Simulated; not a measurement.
MnSi (P2_13), relaxed with PBE (plane waves, PAW): a = 4.5186 Å, b = 4.5186 Å, c = 4.5186 Å, α = 90.00°, β = 90.00°, γ = 90.00°.

```
Item                                                Value
--------------------------------  -----------------------
ΔH_f (eV/atom)                                      -0.45
B₀ by P(V) fit (GPa)                                  205
spin order, net moment (μB/atom)  ferromagnetic; net 0.50
```

### Question
The same phase is relaxed and computed with PBEsol in the same code. What are the cell and these values now?

### Answer
a = 4.471 Å, b = 4.471 Å, c = 4.471 Å, α = 90.00°, β = 90.00°, γ = 90.00°.

* **ΔH_f (eV/atom)**: -0.52
* **B₀ by P(V) fit (GPa)**: 221
* **spin order, net moment (μB/atom)**: ferromagnetic; net 0.44

Spin orders computed, not proven ground states: MnSi, P2_13 (Mn on 4a, Si on 4a) with PBE ferromagnetic; MnSi, P2_13 (Mn on 4a, Si on 4a) with PBEsol ferromagnetic. All cells were relaxed under the symmetry of their starts (and spin orders); stability against distortions was not tested throughout.

Potentials: the earlier of the program's two PAW sets. The files were generated under PBE; for other functionals the program regenerates the frozen cores, and for LDA and PBEsol the local potential too.

The program is a plane-wave DFT code.

Formation energies count from the lowest solids of the elements computed at the same level, not from gases.
